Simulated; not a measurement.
A: CdS (zinc blende), a = b = c = 5.927 Å, α = β = γ = 90.00°
B: SrO (rock salt), a = 5.1950 Å, b = 5.1950 Å, c = 5.1950 Å, α = 90.00°, β = 90.00°, γ = 90.00°
C: CsSnBr3 (cubic perovskite), a = b = c = 5.896 Å, α = β = γ = 90.00°
D: MgO (rock salt), a = b = c = 4.254 Å, α = β = γ = 90.00°

Scan: energy over volume and axial ratio (atoms clamped). One method and one kind of scan serve all of them; meshes and ranges differ. All were relaxed with their symmetry unable to fall. CsSnBr3 was held in its cubic perovskite phase, which is known from about room temperature upwards and distorts on cooling. The relaxation of MgO began in P3_121 and ended in this group.

Question: Order them by shear modulus C′ = (C11 − C12)/2 (fitted) (highest first) at the level PBE (plane waves to 420 eV, PAW, scalar-relativistic).

Answer: D (88 GPa), B (56 GPa), C (18 GPa), A (10 GPa)

(A scan under strain: stresses follow from slopes of the energy per volume, elastic moduli from its curvatures.)
